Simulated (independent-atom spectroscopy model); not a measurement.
## Electron backscattering and penetration of InRh

Material: InRh, density 11.075 g/cm³ (from a cell in the Crystallography Open Database). Simulated by single-scattering Monte Carlo in a thick homogeneous target (6000 tracks per energy, so values carry statistical noise): Dirac partial-wave elastic cross sections of free atoms and continuous slowing down by the Joy-Luo formula, without straggling or secondary electrons. Tracks are followed down to 3 % of the beam energy or 100 eV, whichever is larger.

Input settings:

```yaml
task: "sem"
elements: ["In", "Rh"]
counts: [1, 1]
density: 11.075   # g/cm^3
beam_energy: [3, 20, 30]   # keV
tilt: 0   # deg
```

Beam tilt 0° from the normal.

```tsv
beam (keV)	backscatter coefficient	mean exit energy / beam energy	depth holding 99 % of tracks (nm)	median deposition depth (nm)	radius holding 90 % of exits (nm)
3	0.39	0.72	48	14	21
20	0.40	0.74	870	250	460
30	0.39	0.74	1700	490	890
```

Run: 1.9 s of CPU time on 1 thread of Intel(R) Xeon(R) Processor @ 2.60GHz (shared host), peak memory 0.87 GiB.
